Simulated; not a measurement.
InS in space group Pnnm (No. 58; In on 4g, S on 4g) under volume change, HSE06 in a plane-wave PAW code, shape and atoms relaxed at each volume.

```
V (Å³/atom)  E − E(relaxed) (meV/atom)  P (GPa)
-----------  -------------------------  -------
23.242                            11.3     1.90
24.009                             4.3     1.05
24.775                             0.9     0.43
25.541                             0.0    -0.01
26.307                             0.8    -0.28
27.073                             2.5    -0.43
27.840                             4.8    -0.55
```

Question: What does a third-order Birch–Murnaghan fit give for V₀, B₀ and B′?

Answer: V₀ = 25.54 Å³/atom, B₀ = 11.7 GPa, B′ = 12.8.

The workflow started from a Materials Project entry (that database holds measured and hypothetical structures alike); the Crystallography Open Database files this formula in space group No. 58, but the cells were not matched. Whether it is the stable phase at ambient conditions was not checked. The HSE06 relaxation kept the symmetry of its start; whether a distortion lowers the energy is not shown.

Potentials: the later of the program's two PAW sets.
